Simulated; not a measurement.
ScB2, in the lowest among the structures calculated here: P6/mmm (No. 191), hP3; a = 3.1260 Å, b = 3.1260 Å, c = 3.4840 Å, α = 90.00°, β = 90.00°, γ = 120.00°; Sc 1a (0.000, 0.000, 0.000); B 2d (0.333, 0.667, 0.500). These are PBEsol (plane waves to 420 eV, PAW, scalar-relativistic) values and carry that method's errors. Element references, the lowest calculated here: Sc (P6₃/mmc), B (R-3m).

Total energies (eV/atom, σ → 0; comparable only within this code, potentials and settings):

```json
[
 {"phase": "ScB2 (P6/mmm)", "E (eV/atom)": "-806.463"},
 {"phase": "Sc (P6₃/mmc)", "E (eV/atom)": "-2111.369"},
 {"phase": "B (R-3m)", "E (eV/atom)": "-152.668"}
]
```

Question: What is the formation energy of this P6/mmm form of ScB2 from the elements?

Answer: E_f = -806.463 − [1 × (-2111.369) + 2 × (-152.668)] / 3 = -0.89 eV/atom (-2.7 eV per formula unit).

Static energies, no anion corrections, no zero-point energy. Values are rounded to 0.01 eV/atom. The compounds carry no spin polarisation. The primitive cell holds an odd number of electrons, so without spin polarisation ScB2 is a metal with partly filled bands; the odd count alone is no sign of magnetism.
